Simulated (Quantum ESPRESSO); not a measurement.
```xyz
12
Lattice="4.1794 -2.4869 0.0000 4.1794 2.4869 0.0000 -2.5969 0.0000 5.6231" Properties=species:S:1:pos:R:3 pbc="T T T"
Li     3.6632    -0.2632     4.6987
Li     0.8002    -0.2632     3.7359
Li     2.0987     0.2632     0.9243
Li     4.9617     0.2632     1.8872
C      3.5302    -2.1530     1.4058
C      2.2317     2.1530     4.2173
O      3.5302    -0.8743     1.4058
O      2.2317     0.8743     4.2173
O      0.4178    -0.3181     1.7624
O      6.6426    -0.3181     1.0491
O      5.3442     0.3181     3.8607
O     -0.8807     0.3181     4.5739
```
The cell was made here from an entry of the Crystallography Open Database (unchecked): atoms relaxed with PBE in the measured cell (PBE without dispersion, pw.x of a modified build of Quantum ESPRESSO, symmetry kept).  Stability against distortions was not tested.

A lattice sum over point charges, one formal value an element (Li +1, C +4, O -2), with no Sternheimer factor, costs far less than a self-consistent run. Taken along the main axis of each site's self-consistent tensor, it gives:

| site | V along that axis, point charges (a.u.) |
|---|---|
| C (atoms 5, 6) | 0.407 |

Q: How do the values of the PAW reconstruction of the field gradient on a scalar-relativistic PBE ground state (Quantum ESPRESSO, JTH datasets) compare?

A: 
| site | Vzz, PAW (a.u.) | PAW over point charges |
|---|---|---|
| C | 0.374 | 0.9 |
  Cores are frozen. Against all-electron runs on small test molecules, this scheme's |Vzz| missed by +9 % on C, −2 to +6 % on O. Where η passes 0.9 the sign of Vzz means little.
